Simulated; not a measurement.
The relaxation started from an entry of Materials Project.

The end point of a relaxation of TiAu. Computed with PBEsol (plane waves to 420 eV, PAW, scalar-relativistic).

```xyz
4
Lattice="3.3066 0.0000 0.0000 0.0000 3.3066 0.0000 0.0000 0.0000 6.0105" Properties=species:S:1:pos:R:3 pbc="T T T"
Ti     0.0000     1.6533     5.1959
Ti     1.6533     0.0000     0.8146
Au     0.0000     1.6533     2.1705
Au     1.6533     0.0000     3.8400
```

Determine the symmetry and give the standard cell with its independent sites.

Space group P4/nmm, origin choice 1 (No. 129); a = 3.307 Å, b = 3.307 Å, c = 6.011 Å, α = 90.00°, β = 90.00°, γ = 90.00°

```
atom  site  symmetry       x       y       z
----  ----  --------  ------  ------  ------
Ti      2c       4mm  0.5000  0.0000  0.1355
Au      2c       4mm  0.0000  0.5000  0.3611
```

This is the AFLOW prototype AB_tP4_129_c_c (B11, as in TiCu).

Give the shortest distances between elements (the closest pairs, up to four, under 3.6 Å).

Au–Ti 2.70 Å; Ti–Ti 2.85 Å; Au–Au 2.87 Å.

```json
{
 "volume_per_atom": "16.43 Å³",
 "band_gap": "zero (metallic)",
 "Density of states at the Fermi level": "about 0.52 states/eV/atom (0.05 eV Fermi–Dirac broadening, 14×14×8 k-mesh)"
}
```

The run was done without spin polarisation, so magnetic order was not tested.

The run could not lose the symmetry of its start.
